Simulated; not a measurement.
**Data sheet: CsCaH$_{3}$ (DFT)**

CsCaH3:
```
CsCaH3
1.0
    4.54054     0.00000     0.00000
    0.00000     4.54054     0.00000
    0.00000     0.00000     4.54054
Cs Ca H
1 1 3
Direct
  0.00000   0.00000   0.00000
  0.50000   0.50000   0.50000
  0.50000   0.00000   0.50000
  0.00000   0.50000   0.50000
  0.50000   0.50000   0.00000
```

Space group Pm-3m (No. 221), cubic perovskite; conventional cell a = 4.541 Å, b = 4.541 Å, c = 4.541 Å, α = 90.00°, β = 90.00°, γ = 90.00°.

Method: PBEsol in a plane-wave PAW code. Structure relaxed to zero pressure with the same functional. Other levels are named where they apply.

### Cell and energy

```
Quantity                                                       Value
-----------------------------------------------------  -------------
Volume per atom                                             18.72 Å³
Density                                                   3.12 g/cm³
Formation energy from the elements (no fitted shifts)  -0.43 eV/atom
```

### Electronic structure

```
Item                                                                                            Result
--------------------------------------------------------------  --------------------------------------
Band gap                                                                              2.88 eV (direct)
Valence-band maximum                                                                              at M
Conduction-band minimum                                                    at M (3 equivalent valleys)
Electron effective mass                                         0.43, 0.43, 0.45 mₑ (principal values)
Electron effective mass with spin–orbit coupling                0.43, 0.43, 0.45 mₑ (principal values)
Weight of the conduction-edge state by species (Voronoi cells)                H 58 %, Ca 21 %, Cs 21 %
Weight of the valence-edge state by species (Voronoi cells)                     H 86 %, Cs 8 %, Ca 6 %
HSE06 gap on the PBEsol cell                                                                   4.26 eV
Gap with spin–orbit coupling                                                                   2.83 eV
```

### Mechanics

```
Item                                                                          Result
--------------------------------------------  --------------------------------------
Bulk modulus (Birch–Murnaghan fit)                                          252 kbar
Pressure derivative B′                                                           3.7
Elastic constants (relaxed ions, GPa)             C11 = 54.3, C12 = 10.7, C44 = 20.0
Mechanical stability                          stable (all eigenvalues of C positive)
Hill bulk and shear moduli                                         25.2 and 20.7 GPa
Young's modulus                                                             48.7 GPa
Poisson's ratio                                                                 0.18
Debye temperature from the elastic constants                                   318 K
```

### Dielectric response

```
Item                                                                             Result
--------------------------------------------------------  -----------------------------
Electronic dielectric constant ε∞ (DFPT)                                           3.66
Static dielectric constant ε0 (ions relaxed, cell fixed)                           9.62
Born charges (a third of the trace)                       Cs +1.11, Ca +1.92, H -1.01 e
```

### Phonons

```
Item                                                                       Value
--------------------------------------------------  ----------------------------
Highest zone-centre frequency (without LO–TO term)                     1044 cm⁻¹
Zone-centre stability                                     no imaginary mode at Γ
Dynamical stability on the path                     stable (no imaginary branch)
Zero-point energy                                                  87.0 meV/atom
Vibrational entropy at 300 K                             21.6 J/(K·mol of atoms)
```

The workflow started from a Materials Project entry (that database holds measured and hypothetical structures alike); the Crystallography Open Database copy checked does not list it. Its standing as an ambient phase is unchecked. Symmetry was held in the PBEsol relaxation. The references are the lowest solids computed at this level, not always the standard phases (solids in place of the gases). Scalar-relativistic: spin–orbit coupling is off unless named, which matters more the heavier the elements.

Potentials: the later of the program's two PAW sets.
